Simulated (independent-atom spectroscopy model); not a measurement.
## Angle-resolved photoemission from 0.51 nm CoSi₂ on SrTiO₃

Simulated: angle-resolved photoelectron peak ratio of a uniform film on a substrate, with effective attenuation lengths from TPP-2M inelastic mean free paths (nominal band gaps) corrected for elastic scattering by the single-scattering albedo, Dirac-Hartree-Slater cross sections, magic-angle geometry in the dipole approximation. Angles are from the surface normal. Film CoSi₂ (4.6 g/cm³) on SrTiO₃ (5.12 g/cm³), photon energy 9251.7 eV, peaks Co 1s (film) and Ti 1s (substrate).

Attenuation lengths: 2.43 nm for the film peak in the film, 5.95 nm for the substrate peak in the film and 5.83 nm in the substrate.

The ratio is R = R∞·[1 − exp(−d/(L_f cos θ))]/exp(−d/(L_s cos θ)), with L_f and L_s the first two lengths and R∞ = 1.190 the ratio of the bulk signals, which holds the third.

```
emission angle (°)  film/substrate ratio
                 0                 0.245
                10                 0.249
                20                 0.261
                30                 0.282
                40                 0.319
                45                 0.345
                50                 0.378
                55                 0.423
```
